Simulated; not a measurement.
LiHS in space group Ama2 (No. 40; Li on 4a, S on 4b, H on 4b) at seven volumes, r²SCAN in a plane-wave PAW code, shape and atoms relaxed at each. One row is withheld.

```tsv
V (Å³/atom)	P (GPa)	gap on the k-mesh (eV)
14.305	?	?
14.777	1.62	3.88
15.248	0.75	3.92
15.720	0.00	3.94
16.192	-0.63	3.96
16.663	-1.18	3.97
17.135	-1.65	3.98
```

Question: Fit the shown pressures and predict the withheld one.

Answer: P = (3/2)B₀(x^(7/2) − x^(5/2))[1 + (3/4)(B′ − 4)(x − 1)] with x = (V₀/V)^(2/3). Least squares on the six rows gives V₀ = 15.723 Å³/atom, B₀ = 22.9 GPa, B′ = 4.17. At V = 14.305, x = 1.0650 and P = 2.64 GPa. The run itself gave 2.59 GPa.

Question: Do the same for the gap.

Answer: A parabola in y = ln(V/V₀) gives E_g = 3.94 + (0.7)y + (-4)y² eV; at y = -0.0945 that is 3.84 eV. The run gave 3.86 eV.

The workflow started from an entry of the Crystallography Open Database (COD), which files this formula under 3 space groups. Its standing as an ambient phase is unchecked. Symmetry was held in the r²SCAN relaxation. At this level the phase is mechanically unstable.

Potentials: the later of the program's two PAW sets.
